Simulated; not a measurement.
Polymorphs of IrW, each relaxed with the unnamed program at the PBE level (PAW):

A: CsCl type (Pm-3m), a = b = c = 3.153 Å, α = β = γ = 90.00°

B: L1₀ or tetragonal B2 (P4/mmm), a = b = 2.776 Å, c = 3.932 Å, α = β = γ = 90.00°

C: Cmcm, a = 2.7834 Å, b = 10.2325 Å, c = 4.3407 Å, α = 90.00°, β = 90.00°, γ = 90.00°

D: rock salt (Fm-3m), a = b = c = 5.202 Å, α = β = γ = 90.00°

E: Pmma, a = 4.480 Å, b = 2.785 Å, c = 4.857 Å, α = β = γ = 90.00°

### Question
Order them by energy per atom at 0 K (lowest first) at the level PBE.

### Answer
E (+0 meV/atom), B (+13 meV/atom), C (+175 meV/atom), A (+696 meV/atom), D (+1135 meV/atom)

Typed or built starts, not in the databases checked: A; B; C; D. Standing as an ambient phase not checked: E. All cells were relaxed under the symmetry of their starts (and spin orders); stability against distortions was not tested throughout. Rows with no word on spin ran without spin polarisation. Spin–orbit coupling is left out wherever it is not named.

Energies hold the estimated change up to a 700 eV cutoff; steps of a few meV lie near the error of the meshes.

Potentials: the later of the program's two PAW sets.
